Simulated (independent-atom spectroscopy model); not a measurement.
## Electron backscattering and penetration of LaCuPd

Material: LaCuPd, density 8.01 g/cm³ (from a DFT-relaxed cell). Monte Carlo simulation with 6000 electron tracks, free-atom Dirac elastic cross sections and the Joy-Luo stopping power; no straggling, secondaries or channelling.

Beam tilt 60° from the normal.

```
beam (keV)  backscatter coefficient  mean exit energy / beam energy  depth holding 99 % of tracks (nm)  median deposition depth (nm)  radius holding 90 % of exits (nm)
         3                     0.55                            0.76                                 59                            13                                 35
         5                     0.56                            0.78                                120                            30                                 74
        10                     0.57                            0.80                                350                            92                                210
```

Run: 0.50 s of CPU time on 1 thread of Intel(R) Xeon(R) Processor @ 2.60GHz (shared host), peak memory 0.87 GiB.
